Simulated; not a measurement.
CdS (zinc blende, F-43m) at seven volumes, plane-wave PAW PBEsol, scaled uniformly. One row is withheld.

```tsv
V (Å³/atom)	P (GPa)	gap on the k-mesh (eV)
22.475	7.20	1.19
23.216	4.38	1.13
23.957	2.01	1.07
24.697	0.00	1.01
25.438	-1.70	0.95
26.179	-3.13	0.89
26.920	?	?
```

Problem. Fit the shown pressures and predict the withheld one.

Solution. P = (3/2)B₀(x^(7/2) − x^(5/2))[1 + (3/4)(B′ − 4)(x − 1)] with x = (V₀/V)^(2/3). Least squares on the six rows gives V₀ = 24.697 Å³/atom, B₀ = 61.4 GPa, B′ = 4.59. At V = 26.920, x = 0.9442 and P = -4.34 GPa. The run itself gave -4.34 GPa.

Problem. Do the same for the gap.

Solution. A parabola in y = ln(V/V₀) gives E_g = 1.01 + (-2.0)y + (-1)y² eV; at y = 0.0862 that is 0.83 eV. The run gave 0.83 eV.

The PBEsol relaxation kept the symmetry of its start. Spin–orbit coupling is left out wherever it is not named.

Potentials: the later of the program's two PAW sets.
